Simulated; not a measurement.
**Is this TiSnTe3 stable against decomposition?**

These are results of DFT PBE, scalar-relativistic, plane waves, PAW, not measurements. All cells share a 420 eV cutoff and Γ-centred k meshes spaced at most about 0.3 Å⁻¹ (about 0.25 or finer for metals, 2π included). Spin is collinear in cells that carry moments; the others ran without spin or lost their moments.

Energies over the elements count from the elements' standard structures at the same level, with no fitted energy shifts. The references include grey tin.

These are static total energies at zero pressure. Weakly bound directions are ill-defined at this level, which has no dispersion term (TiTe2 P-3m1). These runs have no spin–orbit coupling, which can matter for Te. The reference form of Te is held partly by dispersion forces, which this level lacks. The magnetic state reached may not be the lowest.

The competitors are the elements and 15 reference phases of this chemical system (from databases or known types, among them Sn3Te, SnTe, SnTe3, Ti2Sn, Ti2Sn3, Ti2Te3, Ti3Sn, Ti3Te), relaxed at the same level; other known phases may be missing.

The candidate was reached from: random cell.

```xyz
5
Lattice="6.1770 0.0000 0.0000 -3.0885 5.3494 0.0000 0.0000 0.0000 5.4724" Properties=species:S:1:pos:R:3 pbc="T T T"
Ti    0.0000    0.0000    0.0000
Sn    0.0000    0.0000    2.7362
Te    3.0885    0.0000    0.0000
Te   -1.5442    2.6747    0.0000
Te    1.5442    2.6747    0.0000
```

The lowest competing mixture at this composition:

| phase | space group | source | share of atoms | ΔE_f (eV/atom) |
| --- | --- | --- | --- | --- |
| SnTe | Fm-3m (No. 225) | Materials Project | 0.4000 | -0.288 |
| TiTe2 | P-3m1 (No. 164) | Materials Project | 0.6000 | -0.702 |

**Question.** What are the hull's energy here, the candidate's formation energy and its margin?

**Answer.** The hull lies at -0.536 eV/atom, the weighted sum of the last column. The candidate has 0.288 eV/atom, which is 0.82 eV/atom above it. The candidate matches no cell in the subsets of the Crystallography Open Database and the Materials Project at hand. A phase this far over the hull is unlikely to be made.
